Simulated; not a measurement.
Relaxed VN (rock salt):

```xyz
2
Lattice="0.0000 2.0514 2.0514 2.0514 0.0000 2.0514 2.0514 2.0514 0.0000" Properties=species:S:1:pos:R:3 pbc="T T T"
N      0.0000     0.0000     0.0000
V      2.0514     2.0514     2.0514
```

In each cell atom 1 (N, nearest neighbour V at 2.051 Å; its periodic images, 2.9 Å or more away, move with it) moves by s·(0.000, 0.000, 1.000) (towards the nearest neighbour), the rest being held.

These are r2SCAN (plane waves to 500 eV, PAW, scalar-relativistic) values and carry that method's errors. k mesh 16×16×16 (Γ-centred), Fermi-Dirac smearing 0.05 eV. Energies are smeared free energies. Left out: 2 of 11 points, with atoms too close for the PAW data. With partly filled bands, energies and forces of such displacements shift with the k mesh and the smearing. On this mesh the relaxed cell isn't quite at rest: it carries a pressure of -0.7 GPa (compression positive) at the zero of the scan. Relaxed VN ends ferromagnetic. VN was relaxed with its symmetry unable to fall. Other magnetic orders were not checked, so this need not be the ground state. The zero of ΔE is the undisplaced structure. The last digit holds for this mesh only.

| s (Å) | ΔE (meV/cell) |
|---|---|
| -0.328 | 471.4 |
| -0.246 | 230.6 |
| -0.164 | 90.4 |
| -0.082 | 20.1 |
| 0.000 | 0.0 |
| 0.082 | 20.1 |
| 0.164 | 90.4 |
| 0.246 | 230.6 |
| 0.328 | 471.4 |

Problem. What force constant k = d²E/ds² at s = 0 does the table give?

Solution. 5.7 eV/Å². It is the second difference of the nearest points, corrected with the next pair.

Problem. With k = 5.91 eV/Å² from the forces, is the well harmonic out to s = 0.328 Å?

Solution. ½ks² = 318 meV/cell against the computed 471 meV/cell, so the well is stiffer than harmonic there.

(A displaced cell: forces are minus the slopes of the energy, force constants its curvatures, and phonons follow from these.)
